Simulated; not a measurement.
**LuSeF in 5 trial structures**

LuSeF was placed in 5 structures, taken from a database of computed structures, borrowed from other compounds or built from prototypes, and relaxed with PBEsol and then r2SCAN+rVV10, symmetry kept. Energies are static, from a final single point; gaps are the least over its mesh and special points. Computed values for non-magnetic cells; some structures come from databases, others from prototypes and may be hypothetical.

| start | ends in | volume (Å³/atom) | energy, r2SCAN+rVV10 (meV/atom) | gap, r2SCAN+rVV10 (eV) | shaken (PBEsol) |
| --- | --- | --- | --- | --- | --- |
| CrClO type (No. 59) | Pmmn | 23.37 | 481 | 1.81 | falls 453 meV |
| YOF type (No. 166) | R-3m | 20.56 | 205 | 3.27 | falls 85 meV |
| AlClO type (No. 59) | Pmmn | 23.38 | 481 | 1.81 | falls 453 meV |
| database cell P6_3/mmc (12 atoms) | P6_3/mmc | 19.92 | 0 | 2.17 | not tested |
| NaSnP type (No. 186) | P6_3/mmc | 17.19 | 38 | 2.37 | returns (6 atoms) |

Energies count from the lowest cell; the last column tells what a randomly displaced small cell does when relaxed without symmetry, which tests only the distortions that fit it.

Of the symmetric cells the lowest is the one started from database cell P6_3/mmc (12 atoms), which ends in P6_3/mmc (No. 194), 38 meV an atom below the next (NaSnP type (No. 186)). With PBEsol alone and the shaken cells counted, the lowest of the cells computed is the shaken one from AlClO type (No. 59) (P4/nmm), about 16 meV an atom below the lowest symmetric cell, that from database cell P6_3/mmc (12 atoms). Other structures, not tried here, could lie lower.

The start from AlClO type (No. 59) relaxes into the same structure as CrClO type (No. 59). The falls are PBEsol's, in meV an atom on the shaken cell's own mesh; a cell that falls isn't a minimum, and its place in the table may change once it distorts.

The cells in order of energy (the first three):
- database cell P6_3/mmc (12 atoms): P6_3/mmc, 19.92 Å³ an atom. Lu is surrounded by 6 F at 2.30 Å and 2 Se at 2.79 Å; Lu is surrounded by 6 Se at 2.78 Å; Se is surrounded by 4 Lu at 2.78–2.79 Å; F is surrounded by 3 Lu at 2.30 Å and 3 F at 2.30 Å.
- NaSnP type (No. 186): P6_3/mmc, 17.19 Å³ an atom. Lu is surrounded by 3 F at 2.25 Å and 6 Se at 2.99 Å; Se is surrounded by 6 Lu at 2.99 Å and 6 F at 2.99 Å; F is surrounded by 3 Lu at 2.25 Å and 6 Se at 2.99 Å.
- YOF type (No. 166): R-3m, 20.56 Å³ an atom. 

The lowest symmetric cell:
```yaml
crystal:
  lattice:
    - [3.98938, 0.00000, 0.00000]
    - [-1.99469, 3.45490, 0.00000]
    - [0.00000, 0.00000, 17.34470]
  atoms:
    - { symbol: Lu, position: [0.66667, 0.33333, 0.75000] }
    - { symbol: Lu, position: [0.33333, 0.66667, 0.25000] }
    - { symbol: Lu, position: [0.00000, 0.00000, 0.50000] }
    - { symbol: Lu, position: [0.00000, 0.00000, 0.00000] }
    - { symbol: Se, position: [0.66667, 0.33333, 0.58932] }
    - { symbol: Se, position: [0.33333, 0.66667, 0.41068] }
    - { symbol: Se, position: [0.33333, 0.66667, 0.08932] }
    - { symbol: Se, position: [0.66667, 0.33333, 0.91068] }
    - { symbol: F, position: [0.66667, 0.33333, 0.25000] }
    - { symbol: F, position: [0.33333, 0.66667, 0.75000] }
    - { symbol: F, position: [0.00000, 0.00000, 0.75000] }
    - { symbol: F, position: [0.00000, 0.00000, 0.25000] }
```

The runs are scalar-relativistic, without spin-orbit coupling.

Wall times with 6 to 12 atoms in the input: r2SCAN+rVV10 single point (5 runs), 59 s to 2.4 min each; r2SCAN+rVV10 relaxation (5 runs), 81 s to 9.1 min each; PBEsol relaxation (9 runs), 64 s to 9.3 min each. They ran on 2 to 4 threads of various AMD EPYC, Arm Neoverse and Intel Xeon processors. Launch command of the longest: `dft run input.yaml --threads 2 --pin off --max-ram 2211MiB --backend cpu --events-out ev --progress --plain --runs-dir out`. The times give a sense of scale, and aren't a controlled comparison. The hosts were shared, and the program was a development build.
